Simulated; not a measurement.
AlB$_{2}$:
```
AlB2
1.0
    3.00916     0.00000     0.00000
   -1.50458     2.60601     0.00000
    0.00000     0.00000     3.28022
Al B
1 2
Direct
  0.00000   0.00000   0.00000
  0.66667   0.33333   0.50000
  0.33333   0.66667   0.50000
```

Relaxed with PBE.

Problem. List the phonon frequencies at the special points (DFPT on a 4×4×3 q-mesh, Fourier-interpolated; PBE in a plane-wave PAW code).

Solution. In cm⁻¹; no LO–TO term at Γ, as the run had none.

```csv
q,frequencies
Γ,0 0 0 286 286 416 488 970 970
M,196 205 334 355 389 450 809 816 888
K,252 285 285 376 376 658 722 722 908
A,168 168 185 185 426 454 508 983 983
L,232 267 293 332 479 483 799 804 893
H,258 258 297 506 506 680 695 695 934
```

Space group P6/mmm. The cell was relaxed with PBE under the symmetry of its start; phonons on a q-mesh show no instability. As this level gives no gap, phonon frequencies hold no LO–TO term and depend on the k-mesh and smearing (Fermi–Dirac, 0.1 eV here).

Potentials: the later of the program's two PAW sets.
